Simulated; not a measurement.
Input:

Input:
```yaml
crystal:
  lattice:
    - [0.0, 2.963310434, 2.963310434]
    - [2.963310434, 0.0, 2.963310434]
    - [2.963310434, 2.963310434, 0.0]
  atoms:
    - { symbol: S, position: [0.75, 0.75, 0.75] }
    - { symbol: Cd, position: [0.0, 0.0, 0.0] }
kpoints:
  mp_grid: { grid: [8, 8, 8] }
  band_path:
    path:
      - [[0.0, 0.0, 0.0], [0.5, 0.0, 0.5], [0.625, 0.25, 0.625]]  # Γ-X-U
      - [[0.375, 0.375, 0.75], [0.0, 0.0, 0.0], [0.5, 0.5, 0.5], [0.5, 0.25, 0.75], [0.5, 0.0, 0.5]]  # K-Γ-L-W-X
      - [VBM, CBM]
    npoints: 18
basis: { xc_grid: 2 }
hamiltonian:
  xc: pbe
  pseudopotentials: { kind: paw }
scf:
  n_extra_bands: 8
  convergence: { dr2_threshold: 0.0000000001 }
  occupations: { method: fixed }
checkpoint: { write: static.run }
output:
  forces: true
  stress: true
  eigenvalues: true
  cutoff_correction: 700 eV
  dos:
    e_range: [-15.0, 12.0]
    de: 0.05
    nscf_kmesh: { grid: [12, 12, 12] }
    projected: { site_lists: { cell: [Cd, S] } }
```

Output (shortened):

```
Pseudopotential: S, paw, valence charge 6
Pseudopotential: Cd, paw, valence charge 20
Functional definition: PBE
Crystal: 2 atoms, lattice volume = 52.043 Å³
Basis set: ecut = 420 eV, 965 PW (Γ), exchange–correlation on 60×60×60 points (8 copies of the dense FFT grid, shifted against one another)
Bands: 21, of which v1, the nominal top of the filled ones, is band 13 counted from 1 (12 counted from 0)
Symmetry: 24 space group operations
Space group: F-43m (ITA 216), of the structure as read, at distance tolerance 3.7e-5 Å
k-points: 29 of 512 (time reversal used)
SCF iter   1: F=—  HF=-9157.827704 eV  |F-HF|=—  |Δ(HF+E_count)|=         —  Δρ=6.04e-4  dr2=3.07e-4  ethr=1.77e-3  ⟨swp⟩=4.9  Hψ=2443  notcnv=0  defer=172
preconditioner: auto → none
SCF iter   2: F=—  HF=-9157.828433 eV  |F-HF|=—  |Δ(HF+E_count)|=   7.29e-4  Δρ=3.42e-4  dr2=3.70e-5  ethr=1.18e-6  ⟨swp⟩=3.2  Hψ=1457  notcnv=0  defer=171
SCF iter   3: F=—  HF=-9157.828443 eV  |F-HF|=—  |Δ(HF+E_count)|=   9.71e-6  Δρ=1.16e-4  dr2=3.50e-6  ethr=1.42e-7  ⟨swp⟩=2.0  Hψ=763  notcnv=0  defer=162
SCF iter   4: F=—  HF=-9157.828456 eV  |F-HF|=—  |Δ(HF+E_count)|=   1.32e-5  Δρ=3.68e-5  dr2=3.27e-7  ethr=1.35e-8  ⟨swp⟩=2.0  Hψ=774  notcnv=0  defer=101
SCF iter   5: F=—  HF=-9157.828469 eV  |F-HF|=—  |Δ(HF+E_count)|=   1.30e-5  Δρ=5.88e-6  dr2=2.17e-8  ethr=1.26e-9  ⟨swp⟩=2.0  Hψ=774  notcnv=0  defer=96
SCF iter   6: F=—  HF=-9157.828469 eV  |F-HF|=—  |Δ(HF+E_count)|=   6.68e-8  Δρ=2.37e-6  dr2=2.32e-9  ethr=8.35e-11  ⟨swp⟩=2.0  Hψ=774  notcnv=0  defer=96
SCF iter   7: F=-9157.828469 eV  HF=-9157.828469 eV  |F-HF|=1.09e-10  |Δ(HF+E_count)|=   2.74e-9  Δρ=2.36e-7  dr2=2.43e-11  ethr=1.00e-12  ⟨swp⟩=8.2  Hψ=3485  notcnv=0
SCF 1 converged in 7 iterations: F = -9157.828469 eV  dr2 = 2.43e-11
NSCF: frozen V_eff on 16 k-points
NSCF: frozen V_eff on 16 k-points
NSCF: frozen V_eff on 7 k-points
NSCF: frozen V_eff on 2 k-points
NSCF: frozen V_eff on 2 k-points
NSCF: frozen V_eff on 2 k-points
NSCF: frozen V_eff on 2 k-points
NSCF: frozen V_eff on 2 k-points
NSCF: frozen V_eff on 129 k-points
NSCF: frozen V_eff on 72 k-points
SCF converged after 7 iterations
Free energy (F): -9157.828469 eV
Harris-Foulkes:  -9157.828469 eV  (|F-HF|=1.09e-10)
Internal energy: -9157.828469 eV  (E = F + TS)
E sigma→0 (E₀):  -9157.828469 eV
Estimated correction to a cutoff of 700 eV: -0.002910 eV
Fermi energy:    6.253563 eV
--- Per-component energies (eV) ---
  E_band       = -520.667642
  E_kinetic    = 610.837763
  E_local      = -4082.897500  (includes V_loc(G=0)·N_el)
  E_nonlocal   = 62.198331
  E_hartree    = 1871.585785
  E_xc         = -273.396019
  E_vxc        = -308.428356  (∫ρ·V_xc dr)
  E_paw        = -4683.905239  (= ΣΔE_a)
  E_vpaw       = -545.549327  (= ΣTr[D̂ρ^β])
  E_aug_tail   = 0.000015  (compensation charges beyond the density's cutoff)
  E_ewald      = -2662.251605
  E_smearing   =  0.000000  (= −TS)
  E_closure    = 0.000000  (closes the sum)
  Σ components = -9157.828469   (vs F -9157.828469, Δ=0.00e0)
  [band-id]    e_kinetic+e_local+e_nonlocal+2·e_hartree+e_vxc+e_vpaw+e_augmentation_tail = -520.667505   (vs E_band -520.667642, Δ=1.37e-4)
--- Forces (eV/Å), atoms counted from 1 ---
  atom   1  S      0.00000000     0.00000000     0.00000000
  atom   2  Cd     0.00000000     0.00000000     0.00000000
  max |Σ_I F_I| component: 1.30e-16 eV/Å
--- Stress (GPa, compression-positive) ---
        0.000945       0.000000       0.000000
        0.000000       0.000945       0.000000
        0.000000       0.000000       0.000945
  P = ⅓ Tr σ = 0.0009 GPa (0.009 kbar)
--- Band table (eV; the first three rows and the last of 29) ---
  k-point 0: bands = ["-94.9638", "-56.0353", "-56.0353", "-56.0353", "-5.8310", "-1.3089", "-1.3089", "-1.3089", "-0.8909", "-0.8909", "6.2536", "6.2536", "6.2536", "7.2950", "12.7852", "12.7852", "12.7852", "17.4340", "17.5622", "17.5622", "19.4005"]
  k-point 1: bands = ["-94.9638", "-56.0354", "-56.0353", "-56.0353", "-5.7750", "-1.2891", "-1.2891", "-1.2572", "-0.8917", "-0.8917", "5.2613", "6.1429", "6.1429", "8.1278", "12.5130", "12.9708", "12.9708", "17.0031", "17.0031", "18.0354", "18.9817"]
  k-point 2: bands = ["-94.9638", "-56.0355", "-56.0353", "-56.0353", "-5.6390", "-1.2462", "-1.2462", "-1.0778", "-0.8870", "-0.8870", "3.8760", "5.8927", "5.8927", "8.9281", "12.4728", "13.2618", "13.2618", "16.7671", "16.7671", "17.4329", "20.9089"]
  k-point 28: bands = ["-94.9637", "-56.0357", "-56.0356", "-56.0355", "-5.3300", "-1.0999", "-1.0898", "-0.9250", "-0.8821", "-0.3352", "2.5799", "4.1955", "4.2334", "11.4711", "11.6898", "13.3815", "14.2899", "17.0234", "19.1532", "19.2105", "19.3420"]
```

Cost: about 19 core-seconds (a rough figure) on shared cores.

Symmetry was held in the PBE relaxation. Scalar-relativistic: spin–orbit coupling is off unless named, which matters more the heavier the elements.

Potentials: the later of the program's two PAW sets.

The program is a plane-wave DFT code.
